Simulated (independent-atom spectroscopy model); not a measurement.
Calculated with the Sherman equation for a thick sample under monochromatic light: primary fluorescence only, ideal detector. Only a fixed set of main lines is modelled (Kα, Kβ; from Sc Lℓ, Lη, Lα, Lβ1-4,6,15, Lγ1-3; from Gd Mα and Mβ, which are rough), and Siegbahn partners within 80 eV are merged at their weighted mean. Lines under 1 keV or 0.3 % are left out. Conditions: 22.163 keV photons, incidence 90°, take-off 30° from the surface.

**Question.** Every element of the compound shows at least one peak. Which elements are present, and in what ratio?

```tsv
energy (keV)	relative intensity
1.773	2.3
1.834	0.66
6.400	68.2
7.058	11.5
7.387	3.5
8.391	100.0
8.724	2.0
9.525	13.7
9.612	1.5
9.672	95.2
9.819	18.4
9.960	26.3
11.285	15.5
11.646	6.2
```

**Answer.** Fe₂W. Assignments: 1.773 W Mα1,2, 1.834 W Mβ, 6.400 Fe Kα1,2, 7.058 Fe Kβ1,3, 7.387 W Lℓ, 8.391 W Lα1,2, 8.724 W Lη, 9.525 W Lβ4, 9.612 W Lβ6, 9.672 W Lβ1, 9.819 W Lβ3, 9.960 W Lβ2,15, 11.285 W Lγ1, 11.646 W Lγ2,3. In a thick sample the intensity ratios also depend on absorption in the matrix, so the composition follows only by matching a full calculation.
